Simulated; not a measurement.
LaGa₂:
Space group P6/mmm (No. 191); a = 4.332 Å, b = 4.332 Å, c = 4.459 Å, α = 90.00°, β = 90.00°, γ = 120.00°

```tsv
atom	site	symmetry	x	y	z
La	1a	6/mmm	0.0000	0.0000	0.0000
Ga	2d	-6m2	0.3333	0.6667	0.5000
```

Relaxed with PBE.

Q: Which orbitals make up the states near the Fermi level in DFT-PBE with PAW potentials?

A: Within 0.5 eV of the Fermi level: La 5d 53 %, Ga 4p 38 %. Projections are on Löwdin-orthogonalised atomic valence shells; empty p or d shells of many metals are not among them.

Q: Tabulate the density of states.

A: States/eV per cell of 3 atoms, in 0.25 eV bins, energy from the Fermi level.

```tsv
E (eV)	total	La 4f	Ga 4p	La 5d
-7.85	0.85	0.00	0.11	0.04
-7.60	1.01	0.00	0.17	0.08
-7.35	1.06	0.00	0.21	0.12
-7.10	1.27	0.00	0.27	0.19
-6.85	1.20	0.00	0.28	0.17
-6.60	0.88	0.00	0.23	0.10
-6.35	0.41	0.00	0.11	0.04
-6.10	0.12	0.00	0.04	0.01
-5.85	0.12	0.00	0.04	0.02
-5.60	0.73	0.00	0.26	0.09
-5.35	0.89	0.01	0.33	0.11
-5.10	0.85	0.01	0.32	0.10
-4.85	0.81	0.01	0.32	0.09
-4.60	0.63	0.01	0.25	0.08
-4.35	0.53	0.01	0.21	0.07
-4.10	0.47	0.01	0.19	0.07
-3.85	0.41	0.01	0.17	0.06
-3.60	0.37	0.01	0.15	0.06
-3.35	0.35	0.01	0.15	0.06
-3.10	0.48	0.01	0.24	0.07
-2.85	0.64	0.01	0.36	0.09
-2.60	0.68	0.01	0.40	0.10
-2.35	0.87	0.01	0.54	0.13
-2.10	1.36	0.02	0.89	0.21
-1.85	2.47	0.03	1.68	0.47
-1.60	1.33	0.03	0.84	0.29
-1.35	1.53	0.03	0.97	0.37
-1.10	1.76	0.04	1.12	0.44
-0.85	2.50	0.06	1.55	0.74
-0.60	3.72	0.08	2.08	1.40
-0.35	2.96	0.07	1.51	1.24
-0.10	1.67	0.08	0.54	0.99
0.15	1.51	0.10	0.38	0.98
0.40	1.21	0.12	0.27	0.77
0.65	0.79	0.11	0.16	0.48
0.90	0.48	0.12	0.09	0.20
1.15	1.86	0.70	0.37	0.59
1.40	4.36	2.16	0.73	1.04
1.65	3.88	2.64	0.34	0.69
1.90	15.13	13.37	0.32	1.10
```

The first step of the workflow began from a Materials Project structure, measured or hypothetical; the Crystallography Open Database files this formula in space group No. 191, but the cells were not matched. Whether it is the stable phase at ambient conditions was not checked. The PBE relaxation kept the symmetry of its start; of distortions, only those at the zone centre were tested. Axis ratios of metals converge slowly with the k-mesh, so a and c are less sure than the volume. Scalar-relativistic: spin–orbit coupling is off unless named, which matters more the heavier the elements.

Potentials: the later of the program's two PAW sets.
